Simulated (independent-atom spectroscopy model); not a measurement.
**X-ray reflectivity of Al / MgO**

Simulated: specular X-ray reflectivity by Parratt recursion with Névot-Croce roughness and Henke factors; no beam divergence or background; θ is the grazing angle of incidence, not 2θ. Photon energy 8047.8 eV; layers from the top.

| layer | density (g/cm³) | thickness (nm) | roughness of its top (nm) |
| --- | --- | --- | --- |
| Al | 2.62 | 4.81 | 0.15 |
| MgO | 3.58 | substrate | 0.99 |

(θ (°), log₁₀ R): (0.100, -0.01), (0.150, -0.01), (0.200, -0.02), (0.250, -0.03), (0.300, -0.92), (0.350, -1.64), (0.400, -2.18), (0.450, -2.61), (0.500, -2.87), (0.550, -2.98), (0.600, -3.02), (0.650, -3.05), (0.700, -3.08), (0.750, -3.14), (0.800, -3.21), (0.850, -3.29), (0.900, -3.39), (0.950, -3.49), (1.000, -3.61), (1.050, -3.73), (1.100, -3.85), (1.150, -3.97), (1.200, -4.08), (1.250, -4.19), (1.300, -4.27), (1.350, -4.35), (1.400, -4.41), (1.450, -4.46), (1.500, -4.51), (1.550, -4.55), (1.600, -4.60), (1.650, -4.65), (1.700, -4.70), (1.750, -4.75), (1.800, -4.80), (1.850, -4.85), (1.900, -4.91), (1.950, -4.96), (2.000, -5.01), (2.050, -5.06)

The reflectivity stays below one half from 0.3° on. Away from its ends the grid shows no minima deeper than 0.02 in log₁₀ R, and log₁₀ R is -5.1 at 2.05°.
